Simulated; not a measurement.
Hf₂SiB₂ in space group P-6m2 (No. 187; Hf on 2h, Si on 1a, B on 1b, B on 1f) under volume change, DFT-r²SCAN with PAW potentials, shape and atoms relaxed at each volume.

```csv
V (Å³/atom),E − E(relaxed) (meV/atom),P (GPa)
11.958,…,…
12.352,30.6,13.08
12.746,7.3,6.05
13.141,0.0,0.00
13.535,6.6,-5.20
13.929,…,…
14.323,53.6,-13.50
```

**Question.** Fill in the missing entries.

**Answer.** 
- 11.958, E − E(relaxed) (meV/atom): 72.6
- 11.958, P (GPa): 21.26
- 13.929, E − E(relaxed) (meV/atom): 25.0
- 13.929, P (GPa): -9.68

**Question.** What does a third-order Birch–Murnaghan fit give for V₀, B₀ and B′?

**Answer.** V₀ = 13.14 Å³/atom, B₀ = 186 GPa, B′ = 4.0.

The start of the workflow was typed in or built on a structure type; neither database checked (COD, Materials Project) lists it. Its standing as an ambient phase is unchecked. Symmetry was held in the r²SCAN relaxation; its stability against distortions is not shown here. No spin polarisation was allowed. Scalar-relativistic: spin–orbit coupling is off unless named, which matters more the heavier the elements.

Potentials: the earlier of the program's two PAW sets. The files were generated under PBE; for other functionals the program regenerates the frozen cores, and for LDA and PBEsol the local potential too.
